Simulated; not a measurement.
Input:

MgSnN$_{2}$:
```cif
data_Mg4N8Sn4
_chemical_formula_sum 'Mg4 Sn4 N8'
_space_group_name_H-M_alt 'P 1'
_space_group_IT_number 1
_cell_length_a 5.85950
_cell_length_b 6.81517
_cell_length_c 5.42678
_cell_angle_alpha 90.000
_cell_angle_beta 90.000
_cell_angle_gamma 90.000
loop_
_space_group_symop_operation_xyz
  'x, y, z'
loop_
_atom_site_label
_atom_site_type_symbol
_atom_site_fract_x
_atom_site_fract_y
_atom_site_fract_z
_atom_site_occupancy
Mg1 Mg 0.58296 0.87544 0.99306 1
Mg2 Mg 0.41704 0.12456 0.49306 1
Mg3 Mg 0.91704 0.37544 0.49306 1
Mg4 Mg 0.08296 0.62456 0.99306 1
Sn1 Sn 0.58393 0.37431 0.99572 1
Sn2 Sn 0.41607 0.62569 0.49572 1
Sn3 Sn 0.91607 0.87431 0.49572 1
Sn4 Sn 0.08393 0.12569 0.99572 1
N1 N 0.57928 0.37746 0.37567 1
N2 N 0.42072 0.62254 0.87567 1
N3 N 0.92072 0.87746 0.87567 1
N4 N 0.07928 0.12254 0.37567 1
N5 N 0.58435 0.87295 0.37656 1
N6 N 0.41565 0.12705 0.87656 1
N7 N 0.91565 0.37295 0.87656 1
N8 N 0.08435 0.62705 0.37656 1
```

This is the LDA-relaxed structure.

Q: All from DFT-LDA with PAW potentials, unless another level is named. Give the electron effective mass.

A: 0.15, 0.17, 0.17 mₑ (principal values).

Q: Predict the hole effective mass.

A: 0.14, 4.4, 6.5 mₑ (principal values).

Q: And the formation energy from the elements (no fitted shifts)?

A: -0.57 eV/atom.

Q: What about the valence-band maximum?

A: at Γ.

Space group Pna2_1. Symmetry was held in the LDA relaxation. The references are the lowest solids computed at this level, not always the standard phases (solids in place of the gases). Spin–orbit coupling is left out wherever it is not named.

Potentials: the later of the program's two PAW sets.

Edges and masses are those of Kohn–Sham bands, whose gap is no quasiparticle gap.
